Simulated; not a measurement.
## Cs3TlBr6 in 5 trial structures

Cs3TlBr6 was placed in 5 structures, taken from a database of computed structures, borrowed from other compounds or built from prototypes, and relaxed with PBEsol and then r2SCAN+rVV10 in a plane-wave code, symmetry kept. Energies are static, from a final single point; gaps are the least over its mesh and special points. Computed values for non-magnetic cells; some structures come from databases, others from prototypes and may be hypothetical.

```tsv
start	ends in	volume (Å³/atom)	energy, r2SCAN+rVV10 (meV/atom)	gap, r2SCAN+rVV10 (eV)	shaken (PBEsol)
database cell Fm-3m (10 atoms)	Fm-3m	43.77	38	2.29	not tested
Cs3YF6 type (No. 139)	I4/mmm	46.28	72	0.91	not tested
Na3AlF6 type (No. 148)	R-3	41.94	0	2.23	not tested
K3RuF6 type (No. 139)	Fm-3m	43.77	38	2.29	not tested
Na3GdBr6 type (No. 146)	R-3	41.93	0	2.23	not tested
```
Energies count from the lowest cell; the last column tells what a randomly displaced small cell does when relaxed without symmetry, which tests only the distortions that fit it.

Of the symmetric cells the lowest is the one started from Na3AlF6 type (No. 148), which ends in R-3 (No. 148), 38 meV an atom below the next (K3RuF6 type (No. 139)). Other structures, not tried here, could lie lower.

The start from Na3GdBr6 type (No. 146) relaxes into the same structure as Na3AlF6 type (No. 148). The start from database cell Fm-3m (10 atoms) relaxes into the same structure as K3RuF6 type (No. 139).

The cells in order of energy (the first three):
- Na3AlF6 type (No. 148): R-3, 41.94 Å³ an atom. Cs has 6 Br at 3.44 Å; Cs has 6 Br at 3.62–3.76 Å; Tl has 6 Br at 2.76 Å; Br has 1 Tl at 2.76 Å and 3 Cs at 3.44–3.76 Å.
- K3RuF6 type (No. 139): Fm-3m, 43.77 Å³ an atom. Around Cs lie 12 Br at 4.27 Å; around Cs lie 6 Br at 3.29 Å; around Tl lie 6 Br at 2.73 Å; around Br lie 1 Tl at 2.73 Å and 5 Cs at 3.29–4.27 Å.
- Cs3YF6 type (No. 139): I4/mmm, 46.28 Å³ an atom. Cs is surrounded by 8 Br at 3.59–4.24 Å; Cs is surrounded by 2 Br at 3.47 Å; Tl is surrounded by 6 Br at 2.67–2.98 Å; Br is surrounded by 1 Tl at 2.67 Å and 2 Cs at 3.59 Å; Br is surrounded by 1 Tl at 2.98 Å and 5 Cs at 3.47–4.24 Å.

The lowest symmetric cell:
```xyz
10
Lattice="4.4032 2.5422 6.2440 -4.4032 2.5422 6.2440 0.0000 -5.0844 6.2440" Properties=species:S:1:pos:R:3 pbc="T T T"
Cs    0.0000    0.0000    0.0000
Cs    0.0000    0.0000   13.9379
Cs    0.0000    0.0000    4.7942
Tl    0.0000    0.0000    9.3660
Br    2.2384    0.3573    7.7941
Br    1.4286   -1.7598   10.9379
Br    0.8098    2.1172   10.9379
Br   -0.8098   -2.1172    7.7941
Br   -1.4286    1.7598    7.7941
Br   -2.2384   -0.3573   10.9379
```

Spin-orbit coupling is left out; in compounds of Pb, Bi, Tl or Hg it can lower a gap by up to about 1 eV, split its edges or invert the bands.

Wall times with 10 atoms in the input: PBEsol relaxation (5 runs), 25 s to 5.1 min each; r2SCAN+rVV10 single point (5 runs), 23 s to 1.9 min each; r2SCAN+rVV10 relaxation (5 runs), 33 s to 6.6 min each. They ran on 4 threads of various Arm Neoverse and Intel Xeon processors. Launch command: `dft run input.yaml --threads 4 --pin off --max-ram 4608MiB --backend cpu --events-out ev --progress --plain --runs-dir out`. The times give a sense of scale, and aren't a controlled comparison. The hosts were shared, and the program was a development build.
